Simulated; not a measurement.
Rb2Te:
```
CELL_PARAMETERS angstrom
      0.00000     4.30081     4.30081
      4.30081     0.00000     4.30081
      4.30081     4.30081     0.00000
ATOMIC_POSITIONS crystal
  Rb 0.25000 0.25000 0.25000
  Rb 0.75000 0.75000 0.75000
  Te 0.00000 0.00000 0.00000
```

Relaxed with PBE. Special points in fractions of this cell's reciprocal vectors: Γ (0.000, 0.000, 0.000); X (0.500, 0.000, 0.500); U (0.625, 0.250, 0.625); K (0.375, 0.375, 0.750); L (0.500, 0.500, 0.500); W (0.500, 0.250, 0.750).

Task: List the band energies nearest the valence-band maximum at these points for the unnamed program at the PBE level (PAW).

Result: In eV from the valence-band maximum; about four levels below and three above (degenerate sets whole), none deeper than 8.9 eV; points with the same levels are listed once.

```json
[
 {"k": "Γ", "below": "-8.52 -0.19 -0.19 -0.19", "above": "1.89 4.39 4.39"},
 {"k": "X", "below": "-8.31 -0.73 0.00 0.00", "above": "3.02 3.95 5.35"},
 {"k": "U", "below": "-8.31 -0.55 -0.20 -0.02", "above": "3.21 4.18 5.11"},
 {"k": "L", "below": "-8.35 -0.57 -0.07 -0.07", "above": "3.73 4.12 4.68 4.68"},
 {"k": "W", "below": "-8.31 -0.38 -0.38 -0.01", "above": "3.19 4.53 4.53"}
]
```

Space group Fm-3m (anti-fluorite). The first step of the workflow began from a Materials Project structure, measured or hypothetical; the Crystallography Open Database copy checked does not list it. Its standing as an ambient phase is unchecked. The PBE relaxation kept the symmetry of its start; whether a distortion lowers the energy is not shown. Spin–orbit coupling is left out wherever it is not named.

Potentials: the later of the program's two PAW sets.
